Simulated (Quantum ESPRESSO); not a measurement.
```
CELL_PARAMETERS angstrom
      5.06109     0.00000     0.00000
     -2.53055     4.38303     0.00000
      0.00000     0.00000     5.54050
ATOMIC_POSITIONS crystal
  Si 0.00000 0.50000 0.66667
  Si 0.50000 0.00000 0.00000
  Si 0.50000 0.50000 0.33333
  O  0.79137 0.58274 0.50000
  O  0.20863 0.79137 0.83333
  O  0.41726 0.20863 0.16667
  O  0.20863 0.41726 0.50000
  O  0.79137 0.20863 0.83333
  O  0.58274 0.79137 0.16667
```
Geometry: a computed entry of the Materials Project; it was not checked against measured cells. It is SiO2 in P6₂22; whether this form has been observed was not checked. Stability against distortions was not tested. Forces on the atoms reach 0.14 eV/Å at this level.

A lattice sum over point charges, one formal value an element (Si +4, O -2), with no Sternheimer factor, costs far less than a self-consistent run. Taken along the main axis of each site's self-consistent tensor, it gives:

| site | V along that axis, point charges (a.u.) |
|---|---|
| Si (atoms 1, 2, 3) | -0.034 |
| O (atoms 4, 5, 6, 7, 8, 9) | 0.450 |

Question: How do the values of the PAW reconstruction of the field gradient on a scalar-relativistic PBE ground state (a modified build of Quantum ESPRESSO, JTH datasets) compare?

Answer: 
| site | Vzz, PAW (a.u.) | PAW over point charges |
|---|---|---|
| Si | 0.090 | -2.6 |
| O | 0.970 | 2.2 |
Along that axis the sign differs on Si.  Cores are frozen. Against all-electron runs on small test molecules, this scheme's |Vzz| missed by −6 % on Si, −2 to +6 % on O.
